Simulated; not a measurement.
Ti$_{2}$NTe$_{2}$:
```xyz
5
Lattice="3.3132 0.0000 0.0000 -1.6566 2.8693 0.0000 0.0000 0.0000 39.0000" Properties=species:S:1:pos:R:3 pbc="T T F"
Te     0.0000     1.9129    16.3992
Ti     1.6566     0.9564    18.4789
N      0.0000     0.0000    19.5000
Ti     0.0000     1.9129    20.5211
Te     1.6566     0.9564    22.6008
```
The layer is periodic in x and y and isolated along z.

Relaxed with PBE.

Question: All from PBE (plane waves, PAW), unless another level is named. Give the dynamical stability at Γ.

Answer: no clearly imaginary mode.

Question: Next, the highest zone-centre frequency?

Answer: 486 cm⁻¹.

Space group P-3m1 (M2XT2 MXene (fcc sites)-type). The layer was typed in or built on a layer type; whether it exists free-standing was not checked. The cell was relaxed with PBE under the symmetry of its start. The workflow began spin-polarised and lost its moments. As this level gives no gap, phonon frequencies hold no LO–TO term and depend on the k-mesh and smearing (Fermi–Dirac, 0.1 eV here). Spin–orbit coupling is left out wherever it is not named.

Potentials: the later of the program's two PAW sets.
